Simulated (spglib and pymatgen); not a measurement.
## Te₂Rh in P-3m1

Space group P-3m1 (No. 164); a = b = 3.938 Å, c = 5.513 Å, α = β = 90.00°, γ = 120.00°

```csv
atom,site,symmetry,x,y,z
Te,2d,3m.,0.3333,0.6667,0.2487
Rh,1a,-3m.,0.0000,0.0000,0.0000
```

Problem. List all atoms of the conventional cell.

Solution. 3 atoms, in fractional coordinates:

```
atom       x       y       z
----  ------  ------  ------
Te    0.3333  0.6667  0.2487
Te    0.6667  0.3333  0.7513
Rh    0.0000  0.0000  0.0000
```

Coordinates from mp-228 of the Materials Project (computed, not measured). By spglib and pymatgen, symprec 0.01 Å.
